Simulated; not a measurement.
**Question.** C in space group Fd-3m (No. 227; C on 32e) is relaxed with DFT-PBEsol with PAW potentials. What lattice parameters of the conventional cell result?

**Answer.** a = 7.490 Å.

**Question.** Give the free coordinates with the occupied sites.

**Answer.** In one choice of origin and axes:

| atom | site | symmetry | x | y | z |
|---|---|---|---|---|---|
| C | 32e | .3m | 0.0705 | 0.0705 | 0.0705 |

**Question.** Is it a metal or does it have a gap at this level?

**Answer.** A gap of 2.25 eV, direct.

The start of the workflow was typed in or built on a structure type. Its sites differ from those of the usual phase in this space group: another stacking or structure type. The cell was relaxed with PBEsol under the symmetry of its start; its stability against distortions is not shown here.

Potentials: the earlier of the program's two PAW sets. The files were generated under PBE; for other functionals the program regenerates the frozen cores, and for LDA and PBEsol the local potential too.
